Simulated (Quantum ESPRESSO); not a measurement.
pw.x input (Quantum ESPRESSO 7.5; PBE, PseudoDojo standard norm-conserving files, scalar-relativistic):

```
&CONTROL
  calculation = 'scf'
  pseudo_dir = './pseudo'
  outdir = './out'
  tprnfor = .true.
  tstress = .true.
/
&SYSTEM
  ibrav = 0
  nat = 8
  ntyp = 3
  ecutwfc = 84.0
  ecutrho = 336.0
  occupations = 'smearing'
  smearing = 'fd'
  degauss = 0.002
  nbnd = 37
/
&ELECTRONS
  conv_thr = 8e-10
/
ATOMIC_SPECIES
N 14.0070 N.upf
Al 26.9815 Al.upf
Ga 69.7230 Ga.upf
CELL_PARAMETERS angstrom
  5.143164813000   0.000000000000  -0.000255520000
  0.000000000000   3.165703312000   0.000000000000
 -0.003983510000   0.000000000000   5.479616958000
ATOMIC_POSITIONS crystal
N   0.119609284700   0.500000000000   0.340180605400
N   0.117595846100   0.000000000000   0.826290612100
N   0.620291914300   0.000000000000   0.166152300800
N   0.631304756300   0.500000000000   0.667322055100
Al   0.000656526400   0.500000000000   0.667418685200
Ga   0.499103931000   0.500000000000   0.335037859700
Ga   0.499051695200   0.000000000000   0.831414190000
Ga   0.999786046000   0.000000000000   0.166183691800
K_POINTS automatic
6 8 6 0 0 0
```

End of the output:

```
     total energy              =    -546.86551367 Ry
     estimated scf accuracy    <       0.00000084 Ry
     total energy              =    -546.86551393 Ry
     estimated scf accuracy    <       0.00000007 Ry
     total energy              =    -546.86551393 Ry
     estimated scf accuracy    <       0.00000001 Ry
[...]
     the Fermi energy is    11.2816 ev
!    total energy              =    -546.86551393 Ry
     estimated scf accuracy    <          7.9E-10 Ry
     smearing contrib. (-TS)   =       0.00000000 Ry
     internal energy E=F+TS    =    -546.86551393 Ry
     The total energy is F=E-TS. E is the sum of the following terms:
     one-electron contribution =    -197.86117840 Ry
     hartree contribution      =     155.66225444 Ry
     xc contribution           =    -152.93543320 Ry
     ewald contribution        =    -351.73115677 Ry
     convergence has been achieved in  13 iterations
     Forces acting on atoms (cartesian axes, Ry/au):
     atom    1 type  1   force =    -0.00205103    0.00000000    0.00564653
     atom    2 type  1   force =    -0.00371405    0.00000000   -0.00522519
     atom    3 type  1   force =     0.00022951    0.00000000    0.00007758
     atom    4 type  1   force =     0.00599713    0.00000000    0.00005203
     atom    5 type  2   force =    -0.00033230    0.00000000   -0.00049978
     atom    6 type  3   force =     0.00004131    0.00000000   -0.00013730
     atom    7 type  3   force =    -0.00002448    0.00000000    0.00008638
     atom    8 type  3   force =    -0.00014609    0.00000000   -0.00000024
     Total force =     0.010659     Total SCF correction =     0.000057
     Computing stress (Cartesian axis) and pressure
          total   stress  (Ry/bohr**3)                   (kbar)     P=       55.00
   0.00037386   0.00000000   0.00000139           55.00        0.00        0.20
   0.00000000   0.00037191   0.00000000            0.00       54.71        0.00
   0.00000139   0.00000000   0.00037578            0.20        0.00       55.28
```
In a gapped system the printed Fermi energy is only some level inside the gap.

Spin-orbit coupling is not included.

Geometry relaxed with PBEsol.
